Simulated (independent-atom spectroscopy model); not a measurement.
Ion backscattering of NaPb₂IO₆

Material: NaPb₂IO₆, density 7.842 g/cm³ (from a DFT-relaxed cell). Calculated for a thin film: kinematic factor at the mean atomic weight, Rutherford cross section in the laboratory frame with L'Ecuyer screening, area = atoms × cross section. Energy loss, isotope splitting and nuclear resonances are left out, resolution is ideal, and atoms about as light as the ion give no peak.

Conditions: 2 MeV ⁴He ions, scattering angle 150°.

| energy (keV) | assignment | relative intensity | kinematic factor | cross section (b/sr) |
| --- | --- | --- | --- | --- |
| 770 | O | 2.6 | 0.3848 | 0.0850 |
| 1037 | Na | 0.87 | 0.5185 | 0.170 |
| 1778 | I | 21.0 | 0.8889 | 4.13 |
| 1861 | Pb | 100.0 | 0.9304 | 9.83 |
